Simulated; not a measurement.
AcP2 in the fluorite structure

The computed numbers are results of PBEsol, scalar-relativistic (no spin polarisation) in a plane-wave PAW code at 600 eV, 8×8×8 k-mesh, Gaussian smearing of 0.05 eV. The datasets are the program's generated set soft_2.

```yaml
crystal:
  lattice:
    - [0.00000, 3.47278, 3.47278]
    - [3.47278, 0.00000, 3.47278]
    - [3.47278, 3.47278, 0.00000]
  atoms:
    - { symbol: Ac, position: [0.00000, 0.00000, 0.00000] }
    - { symbol: P, position: [0.25000, 0.25000, 0.25000] }
    - { symbol: P, position: [0.75000, 0.75000, 0.75000] }
```

This is a trial structure made by placing the elements on a prototype's sites, so it needn't be the stable form.

**Question.** Which orbitals carry the states at the Fermi level, and how many states are there?

**Answer.** Within 0.1 eV of it: P 3p 76 %, Ac 6d 12 %, Ac 5f 8 % (shares among the projected shells). The density of states at the Fermi level is about 2.7 states/eV per cell, averaged over 0.3 eV.

Density of states (tetrahedra, averaged over 0.5 eV; states/eV per cell of 3 atoms; energy in eV from the Fermi level; projections on Löwdin-orthogonalised atomic orbitals, summed over sites):

```tsv
E	total	P 3p	Ac 6d	Ac 5f	Ac 7s	Ac 6p
-3.60	0.47	0.30	0.09	0.01	0.05	0.00
-3.10	1.33	0.86	0.28	0.04	0.09	0.01
-2.60	4.00	2.58	1.13	0.08	0.06	0.10
-2.10	3.53	2.40	0.71	0.16	0.08	0.10
-1.60	2.47	1.75	0.36	0.15	0.06	0.07
-1.10	1.75	1.26	0.23	0.13	0.02	0.04
-0.60	2.80	2.07	0.34	0.24	0.02	0.07
-0.10	2.60	1.94	0.30	0.22	0.02	0.04
0.40	4.13	3.24	0.43	0.30	0.03	0.06
0.90	0.92	0.76	0.03	0.11	0.00	0.01
1.40	0.00	0.00	0.00	0.00	0.00	0.00
1.90	0.00	0.00	0.00	0.00	0.00	0.00
2.40	0.16	0.01	0.11	0.00	0.02	0.00
2.90	1.71	0.14	1.15	0.15	0.11	0.00
3.40	3.13	0.30	2.10	0.37	0.08	0.01
3.90	2.52	0.18	1.79	0.29	0.04	0.01
```

The calculation's cell holds 31 valence electrons, an odd number. Without magnetic order each band takes two, so one stays part-filled and the crystal must be a metal. A formal count (Ac³⁺, P³⁻) falls 3 electrons a formula unit short of closing the anions' shells, so the anion bands keep holes, which fits the metal found.

These numbers lack spin–orbit coupling. Spin polarisation wasn't tried.

Timing: a run of the PBEsol single point behind this (3 atoms in its input) needed 7.5 s (wall time) on 4 threads of Intel Xeon Platinum 8259CL (Skylake/Cascade Lake), with a peak memory of 0.69 GiB. Command: `dft run input.yaml --threads 4 --pin off --max-ram 4096MiB --backend cpu --events-out ev --progress --plain --runs-dir out`. The host was shared, and the program was a development build.
